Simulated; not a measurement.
AlCuSnS₄:
```cif
data_Al4Cu4S16Sn4
_chemical_formula_sum 'Al4 Cu4 Sn4 S16'
_space_group_name_H-M_alt 'Imma'
_space_group_IT_number 74
_space_group_name_Hall '-I 2b 2'
_cell_length_a 7.05556
_cell_length_b 7.17332
_cell_length_c 10.04802
_cell_angle_alpha 90.000
_cell_angle_beta 90.000
_cell_angle_gamma 90.000
loop_
_atom_site_label
_atom_site_type_symbol
_atom_site_symmetry_multiplicity
_atom_site_Wyckoff_symbol
_atom_site_fract_x
_atom_site_fract_y
_atom_site_fract_z
_atom_site_occupancy
Al1 Al 4 d 0.25000 0.25000 0.75000 1
Cu1 Cu 4 e 0.00000 0.25000 0.36751 1
Sn1 Sn 4 a 0.00000 0.00000 0.00000 1
S1 S 8 i 0.24617 0.25000 0.50953 1
S2 S 8 h 0.00000 0.01923 0.74876 1
```
(The calculation used a cell of 14 atoms; values per cell refer to that cell.)

Relaxed at zero pressure with LDA (plane waves, PAW).

### Question
The volume is lowered by 6 % and shape and atoms relax at that volume. What pressure results, and how do the axes share the change?

### Answer
6.8 GPa; a -2.2 %, b -1.9 %, c -2.0 %; the energy rises by 22 meV/atom.

### Question
The gap sampled on the k-mesh is 0.62 eV before. And after?

### Answer
0.71 eV.

### Question
Give the new structure.

### Answer

Space group Imma (No. 74); a = 6.900 Å, b = 7.037 Å, c = 9.845 Å, α = β = γ = 90.00°

| atom | site | symmetry | x | y | z |
|---|---|---|---|---|---|
| Al | 4d | .2/m. | 0.2500 | 0.2500 | 0.7500 |
| Cu | 4e | mm2 | 0.0000 | 0.2500 | 0.3651 |
| Sn | 4a | 2/m.. | 0.0000 | 0.0000 | 0.0000 |
| S | 8i | .m. | 0.2438 | 0.2500 | 0.5090 |
| S | 8h | m.. | 0.0000 | 0.0188 | 0.7477 |

The phase is kept; no other phase was compared at this pressure.

The workflow started from a Materials Project entry (that database holds measured and hypothetical structures alike); the Crystallography Open Database copy checked does not list it. Its standing as an ambient phase is unchecked. The LDA relaxation kept the symmetry of its start; whether a distortion lowers the energy is not shown. The run is not spin-polarised. Scalar-relativistic: spin–orbit coupling is off unless named, which matters more the heavier the elements.

Potentials: the later of the program's two PAW sets.
